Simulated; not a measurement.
Problem. Each is relaxed and computed with an electronic-structure code at the PBE level (PAW). Which is the only one with a gap?
A. InP, P6_422 (In on 3c, P on 3d)
B. GaSb, P6_422 (Ga on 3c, Sb on 3d)
C. BP, P6_422 (B on 3c, P on 3d)
D. BeS, P6_422 (Be on 3c, S on 3d)

Solution. D, BeS, P6_422 (Be on 3c, S on 3d). BeS: gap 2.66 eV (indirect); GaSb: metal; InP: metal; BP: metal. Typed or built starts, not in the databases checked: BeS, P6_422 (Be on 3c, S on 3d); GaSb, P6_422 (Ga on 3c, Sb on 3d); InP, P6_422 (In on 3c, P on 3d); BP, P6_422 (B on 3c, P on 3d). Not the usual ambient phase: BeS, P6_422 (Be on 3c, S on 3d); GaSb, P6_422 (Ga on 3c, Sb on 3d); InP, P6_422 (In on 3c, P on 3d); BP, P6_422 (B on 3c, P on 3d). All cells were relaxed under the symmetry of their starts (and spin orders); stability against distortions was not tested throughout. Spin–orbit coupling is left out wherever it is not named.

Potentials: the earlier of the program's two PAW sets.
